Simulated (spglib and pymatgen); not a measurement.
P2Pd: monoclinic, a = 6.8900 Å, b = 5.8575 Å, c = 5.8812 Å, α = 90.00°, β = 121.70°, γ = 90.00°.

### Question
Compute d for (-2 3 3) and (3 1 -2) and their interplanar angle.

### Answer
d(-2 3 3) = 1.382 Å, d(3 1 -2) = 2.059 Å, angle between normals 105.5°; both lie in the zone [-9 5 -11].

### Question
Give the spacings of the planes (-2 1 2) and (-1 3 -2) and the angle between them.

### Answer
d(-2 1 2) = 2.485 Å, d(-1 3 -2) = 1.383 Å, angle between normals 85.7°; both lie in the zone [-8 -6 -5].

### Question
Give the spacings of the planes (103) and (1 -2 1) and the angle between them.

### Answer
d(103) = 1.420 Å, d(1 -2 1) = 2.125 Å, angle between normals 48.3°; both lie in the zone [3 1 -1].

The structure is the DFT-relaxed one (GGA, GGA+U or r2SCAN) of Materials Project entry mp-28266. Analysis: spglib and pymatgen, 0.01 Å.
